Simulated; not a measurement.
## CmIr₂ in the MgCu2-type structure

Level of theory: DFT, PBE, scalar-relativistic, collinear spin; plane waves to 420 eV with PAW datasets, Γ-centred 8×8×8 mesh, 0.05 eV Gaussian smearing; PAW files: the program's generated set soft_2.

```
Cm Ir
1.0
     0.00000    3.81298    3.81298
     3.81298    0.00000    3.81298
     3.81298    3.81298    0.00000
Cm Ir
2 4
Cartesian
  5.7195 5.7195 5.7195
  3.8130 3.8130 3.8130
  0.9532 0.9532 0.9532
  0.9532 2.8597 2.8597
  2.8597 0.9532 2.8597
  2.8597 2.8597 0.9532
```

The start was a prototype's sites filled with these elements; the Crystallography Open Database holds the compound in this structure.

Magnetic state: ferromagnetic, site spin moments Cm 6.73 μB.

Cell and atoms are those of this level's equilibrium.

Path: Γ–X–U | K–Γ–L–W–X, with Γ = (0.000, 0.000, 0.000), X = (0.500, 0.000, 0.500), U = (0.625, 0.250, 0.625), K = (0.375, 0.375, 0.750), L = (0.500, 0.500, 0.500), W = (0.500, 0.250, 0.750) in reciprocal vectors of the calculation's cell.

Bands as a text map, energy in eV from the Fermi level (dashes), each leg drawn with the same width, + spin up, o spin down, # both:
```
  3.71 |  +o #ooo##+####+oo o+    ooo#o o ###ooooooo##oo
  3.43 | +  +o+    ###++## o     +    +####  ooooo +    
  3.14 |++++o         ##o#oo  +++   ++####++#     +     
  2.86 |   o + +++++++  + +o#+   +++ o o  ##+++ ++   +++
  2.57 |  oo  +  ++++ ++o####o    ooooo o#oo  +++++++   
  2.29 |###+++     oo###++++#############o  #+          
  2.00 | #++ooooooooo        o   oo# ++++#o# oo  ooooooo
  1.71 |ooooooooooooooooo##ooooooooo#oooo##ooooooooooooo
  1.43 |oooooooooooooooo#oo#oooooooo#########ooooooooooo
  1.14 |+oooooooooooo###oooo#o+++oo#o#######o####ooooooo
  0.86 |o#  o##   +++####o##  ooo         #o###oo##++   
  0.57 |oo #+  ####oo    #oo##ooo####oooooo##      oo###
  0.29 |+###+##         #o# ##+++##ooooooo oo++         
  0.00 |-o###+------####++####---#o---------+#####+-----
 -0.29 |o#+ o## +#######oo+++o#oo++#########ooo   o###  
 -0.57 |############      +########++++++##+        ++##
 -0.86 |####+    oo##+++++########oooooooo##+++++++#oo  
 -1.14 |##o#o+       ooo##oo#o###o## oooooo###ooooo     
 -1.43 |  ###o+    ++####o+###   +##       o ######+    
 -1.71 |   +# o++++##+++o+###      ##      +#++++++#++++
 -2.00 |   o##+############o        ##########+  +++####
 -2.29 |+++++#++++###+++++##++++++++##+++++++##+#####+++
 -2.57 |++++###############++++++++++##++###############
 -2.86 |+++++##############++++++++++#########o   o#####
 -3.14 |   oo#############+oo       +##############+####
 -3.43 |###++##+++##+#####o#####ooooo+#######+#++++#++++
 -3.71 | +o #++oo###########+#+ ++#+##++++#####ooo###ooo
 -4.00 | o##ooo#########+++###   o##+  ooo#########oo###
        Γ      X      UK       Γ       L       W       X
```

Question: By these bands, is it a metal or an insulator, and if it has a gap, where are the band edges on this path?

Answer: A metal: bands cross the Fermi level.

It ran for 42 s on 4 threads of Arm Neoverse V2, with other jobs on the host, peak memory 1.3 GiB.

Without a U the 5f levels of Cm lie too near the Fermi level, so their share of the states there, and what hangs on it, is overstated. Scalar-relativistic only: spin–orbit splittings of the heavy atoms' levels are missing. The run wasn't fully tested for a lower electronic state. Site moments are of spin, integrated over atomic spheres.
